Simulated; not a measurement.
input.yaml:

```yaml
crystal:
  lattice:
    - [4.1508326093, 0.0, 0.0]
    - [0.0, 4.1508326093, 0.0]
    - [0.0, 0.0, 4.1508326093]
  atoms:
    - { symbol: Ra, position: [0.0, 0.0, 0.0] }
    - { symbol: Se, position: [0.5, 0.5, 0.5] }
basis:
  ecutwfc: 600
  ecutrho_ratio: 5
kpoints:
  mp_grid: { grid: [6, 6, 6] }
hamiltonian:
  xc: pbe
scf:
  occupations: { method: gaussian, width: 0.05 }
output:
  forces: true
  stress: true
  eigenvalues: true
```

This is a trial structure: the heavier alkaline earths' oxides and chalcogenides take the rock-salt structure.

What the program printed, in part:

```
Pseudopotentials: kind: paw
Pseudopotential: Ra, paw, valence charge 20, recommended cutoff 540 eV (normal), Ra.paw
Pseudopotential: Se, paw, valence charge 16, recommended cutoff 420 eV (normal), Se.paw
Crystal: 2 atoms, lattice volume = 71.516 Å³
Basis set: ecut = 600 eV, 2373 PW (Γ), exchange–correlation on 80×80×80 points (8 copies of the dense FFT grid, shifted against one another)
Bands: 22, of which v1, the nominal top of the filled ones, is band 18 counted from 1 (17 counted from 0)
Symmetry: 48 space group operations
Space group: Pm-3m (ITA 221), of the structure as read, at distance tolerance 4.2e-5 Å
k-points: 20 of 216
Initial density: superposition of atomic densities (chi_scale 0.1, normalization cell, long waves kept (reshape's long-wave potential 0.00 eV rms))
Initial wavefunctions: pseudopotential atomic-orbital guess
Functional: x = pbe(κ = 0.804, μ = 0.21951), c = pbe(β = 0.06672)
```

SCF trace (energy estimate counted from the last row):
```tsv
iteration	ΔE (eV)	density residual (eV)
1	-2.729	8.14e0
2	-0.312	5.69e-1
3	-0.026	9.10e-2
4	2.3e-03	8.29e-3
5	4.6e-04	5.25e-4
6	-6.0e-06	8.39e-6
7	1.0e-06	5.52e-7
8	0.000	2.70e-8
```

```
SCF 1 converged in 8 iterations: F = -20830.785626 eV  dr2 = 2.70e-8
SCF converged after 8 iterations
Free energy (F): -20830.785626 eV
E sigma→0 (E₀):  -20830.785626 eV
Fermi energy:    10.108214 eV
--- Per-component energies (eV) ---
  E_band       = -910.743409
  E_kinetic    = 443.572459
  E_local      = -5256.965150  (includes V_loc(G=0)·N_el)
  E_nonlocal   = -110.935235
  E_hartree    = 2255.324192
  E_xc         = -703.457089
  E_vxc        = -294.133374  (∫ρ·V_xc dr)
  E_paw        = -13339.627578  (= ΣΔE_a)
  E_vpaw       = -202.938857  (= ΣTr[D̂ρ^β])
  E_aug_tail   = 0.000181  (compensation charges beyond the density's cutoff)
  E_ewald      = -4118.697405
  E_smearing   =  0.000000  (= −TS)
--- Forces (eV/Å), atoms counted from 1 ---
  atom   1  Ra     0.00000000     0.00000000     0.00000000
  atom   2  Se     0.00000000     0.00000000     0.00000000
--- Stress (GPa, compression-positive) ---
       -1.374279       0.000000       0.000000
        0.000000      -1.374279       0.000000
        0.000000       0.000000      -1.374279
  P = ⅓ Tr σ = -1.3743 GPa (-13.743 kbar)
--- Band table (eV; the first three rows and the last of 20) ---
  k-point 0: bands = ["-54.0368", "-54.0368", "-54.0278", "-54.0278", "-54.0278", "-36.4963", "-36.4963", "-36.4963", "-36.4946", "-36.4946", "-20.0412", "-1.9689", "-1.5023", "-1.5023", "-1.5023", "9.1638", "9.1638", "9.1638", "10.9836", "10.9836", "11.2466", "15.9239"]
  k-point 1: bands = ["-54.0368", "-54.0367", "-54.0278", "-54.0278", "-54.0278", "-36.4963", "-36.4963", "-36.4963", "-36.4946", "-36.4946", "-20.0327", "-2.3675", "-1.4771", "-1.4771", "-1.1743", "8.0988", "9.0516", "9.0516", "11.1538", "11.7580", "12.4542", "15.7031"]
  k-point 2: bands = ["-54.0368", "-54.0365", "-54.0278", "-54.0278", "-54.0278", "-36.4963", "-36.4963", "-36.4963", "-36.4946", "-36.4945", "-20.0156", "-2.8370", "-1.4257", "-1.4257", "-0.8167", "6.9053", "8.8231", "8.8231", "11.5978", "13.6519", "14.1495", "15.0549"]
  k-point 19: bands = ["-54.0363", "-54.0363", "-54.0279", "-54.0279", "-54.0279", "-36.4964", "-36.4964", "-36.4964", "-36.4944", "-36.4944", "-19.9428", "-2.0210", "-2.0210", "-2.0210", "-1.3954", "6.9162", "6.9162", "6.9162", "16.0169", "16.0169", "16.0169", "16.5628"]
```

In short (PBE): pressure -1.4 GPa, gap on the mesh 1.75 eV.

It took about 6 core-seconds on a shared host.

Semilocal functionals underestimate band gaps, commonly by a third or more. For elements this heavy, spin–orbit coupling would shift levels and gaps; it isn't included here.
